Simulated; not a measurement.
## Notes on CsHgBr3

```
Cs Hg Br
1.0
     5.54750    0.00000    0.00000
     0.00000    5.54750    0.00000
     0.00000    0.00000    5.54750
Cs Hg Br
1 1 3
Direct
  0.00000 0.00000 0.00000
  0.50000 0.50000 0.50000
  0.00000 0.50000 0.50000
  0.50000 0.00000 0.50000
  0.50000 0.50000 0.00000
```

Method: PBEsol, no spin polarisation; PAW, plane waves to 420 eV, 6×6×6 Γ-centred mesh, fermi-dirac occupations (width 0.1 eV), atoms fixed.

Task: Which element gives electrons and which takes them?

Result: Bader charges in e: Cs +0.85, Hg +0.60, Br -0.48. In the mean Cs gives up most and Br takes most.

Task: Is there a gap?

Result: It is a metal, with about 0.45 states/eV a cell as the mean within 0.25 eV of the Fermi level, mostly Br p (72 %) and Hg s (14 %).

Task: What do density and ELF say about some of the short contacts?

Result: Hg–Br at 2.77 Å: least valence density 0.31 e/Å³ and ELF 0.24 there. Cs–Br at 3.92 Å: least valence density 0.04 e/Å³ and ELF 0.03 there, so no covalent bond. Both are smooth PAW fields, read partly inside the augmentation spheres.

Task: Is the cell too large or too small?

Result: The pressure is -0.2 GPa (compression positive), so with the atoms held at these fractions the cell is close to zero pressure.

Task: What is the formation energy?

Result: -1.01 eV an atom against the elements' usual phases (free molecules for gases, crystals otherwise, with no correction for O₂ or N₂), so it is bound against them; other compounds may still compete. Relaxing would lower it.

Origin: a known structure type with other elements, at an estimated volume, so it need not be a known compound.

The run behind this (5 atoms in its input) took 38 s on one thread (processor not recorded). The program was a development build.
